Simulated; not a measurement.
## Relaxation: CuS

Launch command:

```bash
dft run input.yaml --threads 2 --pin off --max-ram 4096MiB --backend cpu --events-out ev --progress --plain --runs-dir out
```

The input file (plane waves):

```yaml
crystal:
  lattice:
    - [5.07846461, 2.53923231, 2.53923231]
    - [2.53923231, 5.07846461, 2.53923231]
    - [2.53923231, 2.53923231, 5.07846461]
  atoms:
    - { symbol: Cu, position: [0.0, 0.0, 0.0], spin: 1.0 }
    - { symbol: Cu, position: [0.5, 0.5, 0.5], spin: 1.0 }
    - { symbol: S, position: [0.25, 0.25, 0.25] }
    - { symbol: S, position: [0.75, 0.75, 0.75] }
kpoints:
  mp_grid: { grid: [6, 6, 6], shift: [0, 0, 0] }
magnetization:
  spin_polarized: true
scf:
  occupations: { method: gaussian, width: 0.0118 }
  lower_state_search: "off"
hamiltonian:
  pseudopotentials: { kind: paw }
  xc: r2scan
basis:
  ecutwfc: 500
  fft_grid_basis: typed
relax:
  max_steps: 60
  cell: { p_target: 0.0 }
  f_tol: 0.03
output:
  forces: true
  stress: true
  eigenvalues: true
  bader: true
  populations: true
  elf: true
  write_potential: true
  volumetric_format: npy
  dos:
    e_range: [-12, 8]
    de: 0.05
    projected: { site_lists: { Cu: [Cu], S: [S] } }
checkpoint:
  read: saved_state
```

Origin of the cell: a known structure type with other elements, at an estimated volume, so it need not be a known compound.

The saved state is a converged single point of the same cell.

Steps («new basis» is an SCF on plane waves selected anew at the same cell):

| step | ΔF (meV/atom) | max force component (eV/Å) | P (GPa) | volume (Å³) | SCF iterations | step was |
| --- | --- | --- | --- | --- | --- | --- |
| 1 | 0.0 | 0.000 | -11.29 | 65.49 | 11 | accepted |
| 2 | -76.0 | 0.000 | -3.70 | 59.35 | 13 | accepted |
| 3 | -81.8 | 0.000 | 1.18 | 56.76 | 11 | accepted |
| 4 | -82.2 | 0.000 | -0.01 | 57.34 | 10 | accepted |
| 5 | -81.7 | 0.000 | -0.05 | 57.34 | 9 | new basis |
| 6 | -81.7 | 0.000 | 0.00 | 57.31 | 6 | accepted |
| 7 | -81.7 | 0.000 | 0.00 | 57.31 | 5 | new basis |

Step 1, with forces in eV/Å:

```xyz
4
Lattice="5.078 2.539 2.539 2.539 5.078 2.539 2.539 2.539 5.078" Properties=species:S:1:pos:R:3:forces:R:3 pbc="T T T" step=1
Cu    0.000    0.000    0.000    0.000    0.000    0.000
Cu    5.078    5.078    5.078    0.000    0.000    0.000
S     2.539    2.539    2.539    0.000    0.000    0.000
S     7.618    7.618    7.618    0.000    0.000    0.000
```

Step 2, with forces in eV/Å:

```xyz
4
Lattice="4.921 2.467 2.467 2.467 4.921 2.467 2.467 2.467 4.921" Properties=species:S:1:pos:R:3:forces:R:3 pbc="T T T" step=2
Cu    0.000    0.000    0.000    0.000    0.000    0.000
Cu    4.927    4.927    4.927    0.000    0.000    0.000
S     2.464    2.464    2.464    0.000    0.000    0.000
S     7.391    7.391    7.391    0.000    0.000    0.000
```

Step 3, with forces in eV/Å:

```xyz
4
Lattice="4.845 2.426 2.426 2.426 4.845 2.426 2.426 2.426 4.845" Properties=species:S:1:pos:R:3:forces:R:3 pbc="T T T" step=3
Cu    0.000    0.000    0.000    0.000    0.000    0.000
Cu    4.849    4.849    4.849    0.000    0.000    0.000
S     2.424    2.424    2.424    0.000    0.000    0.000
S     7.273    7.273    7.273    0.000    0.000    0.000
```

Step 7, with forces in eV/Å:

```xyz
4
Lattice="4.863 2.437 2.437 2.437 4.863 2.437 2.437 2.437 4.863" Properties=species:S:1:pos:R:3:forces:R:3 pbc="T T T" step=7
Cu    0.000    0.000    0.000    0.000    0.000    0.000
Cu    4.869    4.869    4.869    0.000    0.000    0.000
S     2.434    2.434    2.434    0.000    0.000    0.000
S     7.303    7.303    7.303    0.000    0.000    0.000
```

* Free energy lowered by: 81.7 meV/atom
* Volume change: -12.48 %
* Final pressure: 0.00 GPa
* Relaxation steps listed: 7
* Formation energy (elements under the same functional, gases as molecules, uncorrected): -0.169 eV/atom
* Gap on the mesh: none (metal)

Caveats: a starting moment was lost; the k mesh is coarse if the cell is a metal; the relaxation held the start's symmetry, so the end may be a saddle point.

The run took 100 s on 2 threads of Arm Neoverse V2 (shared host), peak memory 0.97 GiB, from a saved density.
